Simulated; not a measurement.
Input:

Input:
```yaml
crystal:
  lattice:
    - [4.2306089495, 0.0, 0.0]
    - [-2.1153044747, 3.6638148237, 0.0]
    - [0.0, 0.0, 2.6808435868]
  atoms:
    - { symbol: Li, position: [0.3333333333, 0.6666666667, 0.5] }
    - { symbol: Li, position: [0.6666666667, 0.3333333333, 0.5] }
    - { symbol: Pd, position: [0.0, 0.0, 0.0] }
kpoints:
  mp_grid: { grid: [11, 11, 15] }
hamiltonian:
  xc: r2scan
  pseudopotentials: { kind: paw }
scf:
  occupations: { method: gaussian, width: 0.1 }
relax:
  f_tol: 0.01
  max_steps: 60
  cell: { stress_tol: 0.015 }
output: { eigenvalues: true }
```

Output (shortened):

```
Pseudopotential: Li, paw, valence charge 3
Pseudopotential: Pd, paw, valence charge 18
Functional definition: r2SCAN
Crystal: 3 atoms, lattice volume = 41.554 Å³
Basis set: ecut = 500 eV, 1047 PW (Γ), exchange–correlation on 128×128×80 points (64 copies of the dense FFT grid, shifted against one another)
Bands: 16, of which v1, the nominal top of the filled ones, is band 12 counted from 1 (11 counted from 0)
Symmetry: 24 space group operations
Space group: P6/mmm (ITA 191), of the structure as read, at distance tolerance 3.5e-5 Å
k-points: 128 of 1815
SCF iter   1: F=—  HF=-7397.002986 eV  |F-HF|=—  |Δ(HF+E_count)|=         —  Δρ=1.13e-2  dr2=6.28e-2  dr2_τ=1.57e-2  ethr=1.77e-3  ⟨swp⟩=5.1  Hψ=9552  notcnv=0
preconditioner: auto → none
SCF iter   2: F=—  HF=-7397.047860 eV  |F-HF|=—  |Δ(HF+E_count)|=   4.49e-2  Δρ=5.27e-3  dr2=7.90e-3  dr2_τ=1.01e-3  ethr=2.62e-4  ⟨swp⟩=2.7  Hψ=4470  notcnv=0  defer=17
SCF iter   3: F=—  HF=-7397.046790 eV  |F-HF|=—  |Δ(HF+E_count)|=   1.07e-3  Δρ=1.44e-3  dr2=1.02e-3  dr2_τ=7.88e-5  ethr=3.29e-5  ⟨swp⟩=2.4  Hψ=3593  notcnv=0  defer=17
SCF iter   4: F=—  HF=-7397.046823 eV  |F-HF|=—  |Δ(HF+E_count)|=   3.31e-5  Δρ=4.64e-4  dr2=1.32e-4  dr2_τ=7.49e-6  ethr=4.24e-6  ⟨swp⟩=2.2  Hψ=2708  notcnv=0  defer=17
SCF iter   5: F=—  HF=-7397.046814 eV  |F-HF|=—  |Δ(HF+E_count)|=   8.69e-6  Δρ=7.76e-5  dr2=3.82e-6  dr2_τ=5.71e-7  ethr=5.51e-7  ⟨swp⟩=2.3  Hψ=2590  notcnv=0  defer=17
SCF iter   6: F=—  HF=-7397.046820 eV  |F-HF|=—  |Δ(HF+E_count)|=   6.08e-6  Δρ=2.92e-5  dr2=5.43e-7  dr2_τ=2.24e-8  ethr=1.59e-8  ⟨swp⟩=2.3  Hψ=3001  notcnv=0  defer=17
SCF iter   7: F=-7397.046821 eV  HF=-7397.046821 eV  |F-HF|=6.12e-9  |Δ(HF+E_count)|=   4.27e-7  Δρ=9.63e-6  dr2=8.75e-8  dr2_τ=2.58e-9  ethr=4.17e-10  ⟨swp⟩=5.4  Hψ=8567  notcnv=0
SCF 1 converged in 7 iterations: F = -7397.046821 eV  dr2 = 8.75e-8
relax step   1: F+E_penalty+E_count = -7397.04682051 eV  Δ(F+E_penalty+E_count) = +0.000e0 eV  max|allowed force component| = 1.118e-17 eV/Å  Δτ_max = 0.0000 Å  P = -0.037 GPa  Ω = 41.554 Å³  (7 SCF iters, dr2 threshold 1.00e-7 eV, accepted)
Crystal: 3 atoms, lattice volume = 41.501 Å³
iter 1 solved again at ethr=4.36e-7 eV; its pass at ethr=3.10e-3 eV (dr2=1.05e-4 eV) is discarded
SCF iter   1: F=—  HF=-7397.046224 eV  |F-HF|=—  |Δ(HF+E_count)|=         —  Δρ=2.82e-4  dr2=3.18e-5  dr2_τ=7.00e-4  ethr=4.36e-7  ⟨swp⟩=2.0  Hψ=11567  notcnv=0
preconditioner: auto → none
SCF iter   2: F=—  HF=-7397.047305 eV  |F-HF|=—  |Δ(HF+E_count)|=   1.08e-3  Δρ=3.67e-4  dr2=6.89e-5  dr2_τ=3.82e-6  ethr=1.33e-7  ⟨swp⟩=2.3  Hψ=3643  notcnv=0
SCF iter   3: F=—  HF=-7397.047294 eV  |F-HF|=—  |Δ(HF+E_count)|=   1.08e-5  Δρ=1.68e-4  dr2=8.67e-6  dr2_τ=3.98e-7  ethr=1.33e-7  ⟨swp⟩=2.0  Hψ=2733  notcnv=0
SCF iter   4: F=—  HF=-7397.047295 eV  |F-HF|=—  |Δ(HF+E_count)|=   7.45e-7  Δρ=6.71e-5  dr2=8.41e-7  dr2_τ=1.64e-7  ethr=3.61e-8  ⟨swp⟩=2.6  Hψ=3265  notcnv=0
SCF iter   5: F=-7397.047295 eV  HF=-7397.047295 eV  |F-HF|=2.55e-8  |Δ(HF+E_count)|=   4.49e-7  Δρ=1.20e-5  dr2=3.63e-8  dr2_τ=3.62e-9  ethr=1.25e-9  ⟨swp⟩=5.0  Hψ=8602  notcnv=0
SCF 2 converged in 5 iterations: F = -7397.047295 eV  dr2 = 3.63e-8
relax step   2: F+E_penalty+E_count = -7397.04729524 eV  Δ(F+E_penalty+E_count) = -4.747e-4 eV  max|allowed force component| = 8.866e-18 eV/Å  Δτ_max = 0.0000 Å  P = -0.085 GPa  Ω = 41.501 Å³  energy of the carried Pulay correction = +3.689e-5 eV  (5 SCF …
Crystal: 3 atoms, lattice volume = 41.411 Å³
Basis set: ecut = 500 eV, 1023 PW (Γ), exchange–correlation on 128×128×80 points (64 copies of the dense FFT grid, shifted against one another)
iter 1 solved again at ethr=5.74e-7 eV; its pass at ethr=3.10e-3 eV (dr2=1.38e-4 eV) is discarded
SCF iter   1: F=—  HF=-7397.047212 eV  |F-HF|=—  |Δ(HF+E_count)|=         —  Δρ=4.70e-4  dr2=1.55e-4  dr2_τ=8.84e-5  ethr=5.74e-7  ⟨swp⟩=2.0  Hψ=11259  notcnv=0
preconditioner: auto → none
SCF iter   2: F=—  HF=-7397.047435 eV  |F-HF|=—  |Δ(HF+E_count)|=   2.23e-4  Δρ=8.08e-4  dr2=3.37e-4  dr2_τ=2.49e-5  ethr=5.74e-7  ⟨swp⟩=2.0  Hψ=3450  notcnv=0
SCF iter   3: F=—  HF=-7397.047377 eV  |F-HF|=—  |Δ(HF+E_count)|=   5.86e-5  Δρ=3.07e-4  dr2=4.04e-5  dr2_τ=9.25e-7  ethr=5.74e-7  ⟨swp⟩=2.4  Hψ=2703  notcnv=0
SCF iter   4: F=—  HF=-7397.047369 eV  |F-HF|=—  |Δ(HF+E_count)|=   7.05e-6  Δρ=8.55e-5  dr2=2.86e-6  dr2_τ=8.94e-8  ethr=1.69e-7  ⟨swp⟩=2.0  Hψ=2809  notcnv=0
SCF iter   5: F=—  HF=-7397.047371 eV  |F-HF|=—  |Δ(HF+E_count)|=   1.54e-6  Δρ=1.48e-5  dr2=7.37e-8  dr2_τ=4.15e-9  ethr=1.19e-8  ⟨swp⟩=2.5  Hψ=3113  notcnv=0
SCF iter   6: F=-7397.047371 eV  HF=-7397.047371 eV  |F-HF|=1.80e-9  |Δ(HF+E_count)|=   3.90e-9  Δρ=2.53e-6  dr2=2.50e-9  dr2_τ=1.72e-10  ethr=9.13e-11  ⟨swp⟩=4.0  Hψ=6366  notcnv=0
SCF 3 converged in 6 iterations: F = -7397.047371 eV  dr2 = 2.50e-9
relax step   3: F+E_penalty+E_count = -7397.04737100 eV  Δ(F+E_penalty+E_count) = -7.576e-5 eV  max|allowed force component| = 5.397e-18 eV/Å  Δτ_max = 0.0000 Å  P = +0.025 GPa  Ω = 41.411 Å³  energy of the carried Pulay correction = +9.369e-5 eV  (6 SCF …
Crystal: 3 atoms, lattice volume = 41.430 Å³
iter 1 solved again at ethr=2.50e-8 eV; its pass at ethr=3.10e-3 eV (dr2=6.00e-6 eV) is discarded
SCF iter   1: F=—  HF=-7397.047350 eV  |F-HF|=—  |Δ(HF+E_count)|=         —  Δρ=9.69e-5  dr2=6.72e-6  dr2_τ=3.64e-6  ethr=2.50e-8  ⟨swp⟩=1.0  Hψ=9805  notcnv=0
preconditioner: auto → none
SCF iter   2: F=—  HF=-7397.047363 eV  |F-HF|=—  |Δ(HF+E_count)|=   1.25e-5  Δρ=1.67e-4  dr2=1.44e-5  dr2_τ=1.06e-6  ethr=2.50e-8  ⟨swp⟩=2.1  Hψ=3437  notcnv=0
SCF iter   3: F=—  HF=-7397.047361 eV  |F-HF|=—  |Δ(HF+E_count)|=   1.71e-6  Δρ=2.06e-5  dr2=9.40e-8  dr2_τ=8.25e-9  ethr=2.50e-8  ⟨swp⟩=2.0  Hψ=2768  notcnv=0
SCF iter   4: F=—  HF=-7397.047361 eV  |F-HF|=—  |Δ(HF+E_count)|=   6.66e-7  Δρ=1.75e-5  dr2=1.36e-7  dr2_τ=4.18e-9  ethr=3.92e-10  ⟨swp⟩=2.0  Hψ=3589  notcnv=0
SCF iter   5: F=—  HF=-7397.047361 eV  |F-HF|=—  |Δ(HF+E_count)|=   2.31e-8  Δρ=3.74e-6  dr2=6.17e-9  dr2_τ=2.20e-10  ethr=3.92e-10  ⟨swp⟩=2.3  Hψ=2861  notcnv=0
SCF iter   6: F=-7397.047361 eV  HF=-7397.047361 eV  |F-HF|=1.89e-10  |Δ(HF+E_count)|=  7.78e-10  Δρ=8.14e-7  dr2=2.65e-10  dr2_τ=8.05e-12  ethr=8.49e-12  ⟨swp⟩=4.0  Hψ=6347  notcnv=0
SCF 4 converged in 6 iterations: F = -7397.047361 eV  dr2 = 2.65e-10
relax step   4: F+E_penalty+E_count = -7397.04736051 eV  Δ(F+E_penalty+E_count) = +1.050e-5 eV  max|allowed force component| = 1.503e-17 eV/Å  Δτ_max = 0.0000 Å  P =  0.000 GPa  Ω = 41.430 Å³  energy of the carried Pulay correction = +8.179e-5 eV  (6 SCF …
Crystal: 3 atoms, lattice volume = 41.430 Å³
iter 1 solved again at ethr=1.74e-8 eV; its pass at ethr=3.10e-3 eV (dr2=4.17e-6 eV) is discarded
SCF iter   1: F=—  HF=-7397.047275 eV  |F-HF|=—  |Δ(HF+E_count)|=         —  Δρ=4.79e-5  dr2=3.31e-8  dr2_τ=1.41e-7  ethr=1.74e-8  ⟨swp⟩=3.3  Hψ=14760  notcnv=0
preconditioner: auto → none
SCF iter   2: F=—  HF=-7397.047282 eV  |F-HF|=—  |Δ(HF+E_count)|=   6.78e-6  Δρ=2.37e-5  dr2=9.81e-9  dr2_τ=7.63e-8  ethr=1.38e-10  ⟨swp⟩=2.0  Hψ=3413  notcnv=0
SCF iter   3: F=—  HF=-7397.047284 eV  |F-HF|=—  |Δ(HF+E_count)|=   2.24e-6  Δρ=9.06e-6  dr2=3.54e-8  dr2_τ=4.88e-9  ethr=4.09e-11  ⟨swp⟩=2.7  Hψ=3469  notcnv=0  recentre
SCF iter   4: F=—  HF=-7397.047284 eV  |F-HF|=—  |Δ(HF+E_count)|=   6.25e-8  Δρ=2.17e-6  dr2=1.20e-10  dr2_τ=6.02e-10  ethr=4.09e-11  ⟨swp⟩=2.0  Hψ=2837  notcnv=0
SCF iter   5: F=—  HF=-7397.047284 eV  |F-HF|=—  |Δ(HF+E_count)|=   1.77e-8  Δρ=1.38e-7  dr2=3.03e-12  dr2_τ=2.32e-12  ethr=1.00e-12  ⟨swp⟩=2.0  Hψ=3398  notcnv=0
SCF iter   6: F=-7397.047284 eV  HF=-7397.047284 eV  |F-HF|=9.09e-13  |Δ(HF+E_count)|=  1.91e-11  Δρ=3.30e-8  dr2=2.04e-13  dr2_τ=4.03e-14  ethr=1.00e-12  ⟨swp⟩=5.0  Hψ=7730  notcnv=0
SCF 5 converged in 6 iterations: F = -7397.047284 eV  dr2 = 2.04e-13
relax step   5: F+E_penalty+E_count = -7397.04728414 eV  Δ(F+E_penalty+E_count) = +7.637e-5 eV  max|allowed force component| = 9.252e-18 eV/Å  Δτ_max = 0.0000 Å  P = -0.001 GPa  Ω = 41.430 Å³  stress off target by 2.69e-3 GPa  SCF on the basis re-selected at …
basis re-selected at this cell: Δ(F+E_penalty+E_count) = +7.637e-5 eV, ΔP = -0.001 GPa vs the last step
the relaxation is at rest under the 24 symmetry operations that the run kept from its start: a minimum is not shown …
SCF converged after 6 iterations
Free energy (F): -7397.047284 eV
Harris-Foulkes:  -7397.047284 eV  (|F-HF|=9.09e-13)
Internal energy: -7397.044550 eV  (E = F + TS)
E sigma→0 (E₀):  -7397.045917 eV
Entropy (-TS):   -0.002734 eV (-0.911 meV/atom)
Fermi energy:    8.592472 eV
--- Per-component energies (eV) ---
  E_band       = -495.241339
  E_kinetic    = 562.458360
  E_local      = -3051.905708  (includes V_loc(G=0)·N_el)
  E_nonlocal   = 150.264928
  E_hartree    = 1234.508096
  E_xc         = -181.554641
  E_vxc        = -264.330442  (∫ρ·V_xc dr)
  E_paw        = -3816.208606  (= ΣΔE_a)
  E_vpaw       = -380.730353  (= ΣTr[D̂ρ^β])
  E_aug_tail   = -0.000087  (compensation charges beyond the density's cutoff)
  E_vtau       = 19.985777  (kinetic-family band-sum trace: ∫τ·v_τ [+ j·A + Jᵃ·Aᵃ] dr)
  E_ewald      = -2294.154806
  E_core_change = -0.452087  (= ΣΔE_core)
  E_smearing   = -0.002734  (= −TS)
  E_closure    =  0.000000  (closes the sum)
  Σ components = -7397.047284   (vs F -7397.047284, Δ=0.00e0)
  [band-id]    e_kinetic+e_local+e_nonlocal+2·e_hartree+e_vxc+e_vpaw+e_augmentation_tail+e_vtau = -495.241334   (vs E_band -495.241339, Δ=4.90e-6)
--- Forces (eV/Å), atoms counted from 1 ---
  atom   1  Li     0.00000000     0.00000000     0.00000000
  atom   2  Li     0.00000000     0.00000000     0.00000000
  atom   3  Pd     0.00000000     0.00000000     0.00000000
  max |Σ_I F_I| component: 0.0 eV/Å
--- Stress (GPa, compression-positive) ---
       -0.002691       0.000000       0.000000
        0.000000      -0.002691       0.000000
        0.000000       0.000000       0.000921
  P = ⅓ Tr σ = -0.0015 GPa (-0.015 kbar)
--- Band table (eV; the first three rows and the last of 128) ---
  k-point 0: bands = ["-77.7727", "-42.6654", "-42.6654", "-42.5373", "-38.9099", "-38.8149", "3.0648", "4.6700", "5.4139", "5.4139", "7.4302", "7.4302", "12.9081", "12.9081", "14.6181", "14.6181"]
  k-point 1: bands = ["-77.7716", "-42.6642", "-42.6642", "-42.5503", "-38.9087", "-38.8140", "3.1707", "4.7518", "5.4486", "5.4486", "7.2801", "7.2801", "13.1369", "13.1369", "14.6539", "14.6539"]
  k-point 2: bands = ["-77.7683", "-42.6606", "-42.6606", "-42.5867", "-38.9052", "-38.8114", "3.4643", "5.0087", "5.5484", "5.5484", "6.9018", "6.9018", "13.7555", "13.7555", "14.7610", "14.7610"]
  k-point 127: bands = ["-77.7460", "-42.8282", "-42.6374", "-42.6371", "-38.8429", "-38.8336", "4.8364", "4.8758", "6.1697", "6.3381", "7.3728", "10.0262", "10.4522", "11.4555", "14.4984", "16.0758"]
--- Relaxed structure (4 steps of the walk, 4 accepted, 1 SCFs on fresh bases) ---
  F+E_penalty+E_count = -7397.04728414 eV   max|allowed force component| = 9.252e-18 eV/Å   (the final SCF, on the basis selected at the relaxed cell)
  cell:  # Å, volume = 41.4298 Å³
    - [4.216831105164645, -2.877348644964976e-11, 0.0]
    - [-2.108415552557404, 3.65188286055538, 0.0]
    - [0.0, 0.0, 2.6903558659058575]
  atoms:
    - { symbol: Li, position: [0.3333333333333333, 0.6666666666666666, 0.49999999999999994] }
    - { symbol: Li, position: [0.6666666666666666, 0.33333333333333326, 0.49999999999999994] }
    - { symbol: Pd, position: [0.0, 0.0, 0.0] }
```

Cost: very roughly 40 core-seconds on shared cores.

The first step of the workflow began from a Materials Project structure, measured or hypothetical; the Crystallography Open Database files this formula in space group No. 191, but the cells were not matched. Its standing as an ambient phase is unchecked. The r²SCAN relaxation kept the symmetry of its start; whether a distortion lowers the energy is not shown. No spin polarisation was allowed. Spin–orbit coupling is left out wherever it is not named.

Potentials: the later of the program's two PAW sets.

The program is a plane-wave DFT code.
